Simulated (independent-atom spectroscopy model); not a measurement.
**X-ray reflectivity of W / SiO₂**

Calculated: specular X-ray reflectivity by Parratt recursion with Névot-Croce roughness and Henke factors; no beam divergence or background; θ is the grazing angle of incidence, not 2θ. Photon energy 17479.3 eV; layers from the top.

```csv
layer,density (g/cm³),thickness (nm),roughness of its top (nm)
W,18.99,5.59,0.77
SiO₂,2.2,substrate,0.7
```

| θ (°) | log₁₀ R |
| --- | --- |
| 0.1 | -0.04 |
| 0.15 | -0.10 |
| 0.2 | -0.19 |
| 0.25 | -0.36 |
| 0.3 | -0.69 |
| 0.35 | -1.22 |
| 0.4 | -2.11 |
| 0.45 | -3.90 |
| 0.5 | -2.76 |
| 0.55 | -2.62 |
| 0.6 | -2.79 |
| 0.65 | -3.17 |
| 0.7 | -3.78 |
| 0.75 | -5.02 |
| 0.8 | -5.16 |
| 0.85 | -4.62 |
| 0.9 | -4.62 |
| 0.95 | -4.85 |
| 1 | -5.26 |
| 1.05 | -5.90 |
| 1.1 | -6.93 |
| 1.15 | -7.09 |
| 1.2 | -6.80 |
| 1.25 | -6.87 |
| 1.3 | -7.14 |
| 1.35 | -7.57 |
| 1.4 | -8.17 |
| 1.45 | -8.91 |

The reflectivity stays below one half from 0.25° on. Away from its ends the grid shows 3 minima deeper than 0.02 in log₁₀ R, and log₁₀ R is -8.9 at 1.45°.
